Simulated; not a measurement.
Zr$_{2}$CF$_{2}$:
```
CELL_PARAMETERS angstrom
      3.30314     0.00000     0.00000
     -1.65157     2.86061     0.00000
      0.00000     0.00000    37.00000
ATOMIC_POSITIONS crystal
  F  0.33333 0.66667 0.43071
  Zr 0.66667 0.33333 0.46673
  C  0.00000 0.00000 0.50000
  Zr 0.33333 0.66667 0.53327
  F  0.66667 0.33333 0.56929
```
The layer is periodic in x and y and isolated along z.

In-plane strain on the PBE-relaxed layer, atoms relaxed; DFT-PBE with PAW potentials. Strained cells keep their symmetry and size, so buckling under compression is not allowed; words on stability below refer to the unstrained layer.

| strain x / y (%) | ΔE (meV/atom) | tension xx (N/m) | tension yy (N/m) | thickness (Å) | work function (eV) |
|---|---|---|---|---|---|
| -4 / -4 | ___ | ___ | ___ | ___ | ___ |
| -2 / -2 | 11.1 | -4.84 | -4.84 | 5.21 | 4.04 |
| -1 / 0 | ___ | ___ | ___ | ___ | ___ |
| 0 / 0 | 0.0 | 0.00 | 0.00 | 5.13 | 3.96 |
| 1 / 0 | 1.0 | 1.66 | 0.54 | 5.11 | 3.95 |
| 2 / 2 | 10.4 | 4.26 | 4.26 | 5.05 | 3.93 |
| 4 / 4 | 40.3 | 7.96 | 7.96 | 4.98 | 3.92 |

Task: Fill in the missing entries.

Result: 
- -1 / 0, ΔE (meV/atom): 1.0
- -1 / 0, tension xx (N/m): -1.76
- -1 / 0, tension yy (N/m): -0.57
- -1 / 0, thickness (Å): 5.15
- -1 / 0, work function (eV): 3.98
- -4 / -4, ΔE (meV/atom): 43.9
- -4 / -4, tension xx (N/m): -9.39
- -4 / -4, tension yy (N/m): -9.39
- -4 / -4, thickness (Å): 5.33
- -4 / -4, work function (eV): 4.23

Space group P-3m1 (M2XT2 MXene (fcc sites)-type). The layer was typed in or built on a layer type; whether it exists free-standing was not checked. The cell was relaxed with PBE under the symmetry of its start; whether a distortion lowers the energy is not shown. No spin polarisation was allowed.

Potentials: the later of the program's two PAW sets.
